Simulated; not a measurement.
SiO₂:
```xyz
12
Lattice="4.0816 0.0000 0.0000 0.0000 5.0408 0.0000 0.0000 0.0000 4.4959" Properties=species:S:1:pos:R:3 pbc="T T T"
Si     2.0408     1.7537     3.3719
Si     2.0408     3.2871     1.1240
Si     0.0000     0.7667     1.1240
Si     0.0000     4.2742     3.3719
O      1.0956     3.1110     2.6084
O      2.9860     1.9298     1.8876
O      0.9452     4.4503     0.3604
O      3.1363     0.5906     4.1355
O      3.1363     4.4503     1.8876
O      0.9452     0.5906     2.6084
O      2.9860     3.1110     4.1355
O      1.0956     1.9298     0.3604
```

Relaxed with PBEsol. Special points in fractions of this cell's reciprocal vectors: Γ (0.000, 0.000, 0.000); X (0.500, 0.000, 0.000); S (0.500, 0.500, 0.000); Y (0.000, 0.500, 0.000); Z (0.000, 0.000, 0.500); U (0.500, 0.000, 0.500); R (0.500, 0.500, 0.500); T (0.000, 0.500, 0.500).

Question: List the band energies nearest the valence-band maximum at these points for plane-wave PAW PBEsol.

Answer: In eV from the valence-band maximum; about four levels below and three above (degenerate sets whole), none deeper than 8.9 eV; points with the same levels are listed once.

| k | below | above |
|---|---|---|
| Γ | -0.81 -0.39 -0.35 0.00 | 5.63 7.61 8.70 |
| X | -0.53 -0.53 -0.37 -0.37 | 7.72 7.72 8.13 8.13 |
| S | -1.22 -1.22 -0.48 -0.48 | 8.10 8.10 9.25 9.25 |
| Y | -1.73 -1.73 -0.24 -0.24 | 7.50 7.50 9.75 9.75 |
| Z | -0.77 -0.77 -0.48 -0.48 | 7.77 7.77 8.08 8.08 |
| U | -0.78 -0.78 -0.78 -0.78 | 7.60 7.60 7.60 7.60 |
| R | -1.01 -1.01 -1.01 -1.01 | 8.20 8.20 8.20 8.20 |
| T | -0.79 -0.79 -0.79 -0.79 | 8.81 8.81 8.81 8.81 |

Space group Pbcn. The first step of the workflow began from a Materials Project structure, measured or hypothetical; the Crystallography Open Database copy checked does not list it. It is not the phase usual at ambient conditions (space group No. 92, 152, 154). The cell was relaxed with PBEsol under the symmetry of its start; its stability against distortions is not shown here.

Potentials: the later of the program's two PAW sets.
